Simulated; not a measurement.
AlCuSnS₄ in space group Imma (No. 74; Pearson symbol oI28) at seven volumes, LDA (plane waves, PAW), shape and atoms relaxed at each. One row is withheld.

```json
[
 {"V (Å³/atom)": "16.528", "P (GPa)": "11.19", "gap on the k-mesh (eV)": "0.74"},
 {"V (Å³/atom)": "17.073", "P (GPa)": "6.81", "gap on the k-mesh (eV)": "0.71"},
 {"V (Å³/atom)": "17.618", "P (GPa)": "3.12", "gap on the k-mesh (eV)": "0.67"},
 {"V (Å³/atom)": "18.162", "P (GPa)": "0.00", "gap on the k-mesh (eV)": "0.62"},
 {"V (Å³/atom)": "18.707", "P (GPa)": "-2.63", "gap on the k-mesh (eV)": "0.56"},
 {"V (Å³/atom)": "19.252", "P (GPa)": "-4.84", "gap on the k-mesh (eV)": "0.50"},
 {"V (Å³/atom)": "19.797", "P (GPa)": "?", "gap on the k-mesh (eV)": "?"}
]
```

### Question
Fit the shown pressures and predict the withheld one.

### Answer
P = (3/2)B₀(x^(7/2) − x^(5/2))[1 + (3/4)(B′ − 4)(x − 1)] with x = (V₀/V)^(2/3). Least squares on the six rows gives V₀ = 18.163 Å³/atom, B₀ = 95.2 GPa, B′ = 4.65. At V = 19.797, x = 0.9442 and P = -6.72 GPa. The run itself gave -6.68 GPa.

### Question
Do the same for the gap.

### Answer
A parabola in y = ln(V/V₀) gives E_g = 0.62 + (-1.8)y + (-5)y² eV; at y = 0.0861 that is 0.43 eV. The run gave 0.43 eV.

The workflow started from a Materials Project entry (that database holds measured and hypothetical structures alike); the Crystallography Open Database copy checked does not list it. Its standing as an ambient phase is unchecked. Symmetry was held in the LDA relaxation; whether a distortion lowers the energy is not shown. No spin polarisation was allowed. Scalar-relativistic: spin–orbit coupling is off unless named, which matters more the heavier the elements.

Potentials: the later of the program's two PAW sets.
